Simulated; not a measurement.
GeSe:
```
CELL_PARAMETERS angstrom
      0.00000     2.77996     2.77996
      2.77996     0.00000     2.77996
      2.77996     2.77996     0.00000
ATOMIC_POSITIONS crystal
  Ge 0.00000 0.00000 0.00000
  Se 0.50000 0.50000 0.50000
```

This is the PBEsol-relaxed structure.

Question: All from PBEsol in a plane-wave PAW code, unless another level is named. Give the electronic character.

Answer: no gap, with almost no states at the Fermi level (zero-gap or semimetallic).

Question: Give the formation energy from the elements (no fitted shifts).

Answer: -0.24 eV/atom.

Question: And the gap with spin–orbit coupling?

Answer: none (metallic).

Space group Fm-3m (rock salt). The first step of the workflow began from a Materials Project structure, measured or hypothetical; the Crystallography Open Database copy checked does not list it. It is not the phase usual at ambient conditions (space group No. 62). The cell was relaxed with PBEsol under the symmetry of its start. At this level the phase is dynamically unstable (imaginary phonons). The references are the lowest solids computed at this level, not always the standard phases. Scalar-relativistic: spin–orbit coupling is off unless named, which matters more the heavier the elements.

Potentials: the earlier of the program's two PAW sets. The files were generated under PBE; for other functionals the program regenerates the frozen cores, and for LDA and PBEsol the local potential too.
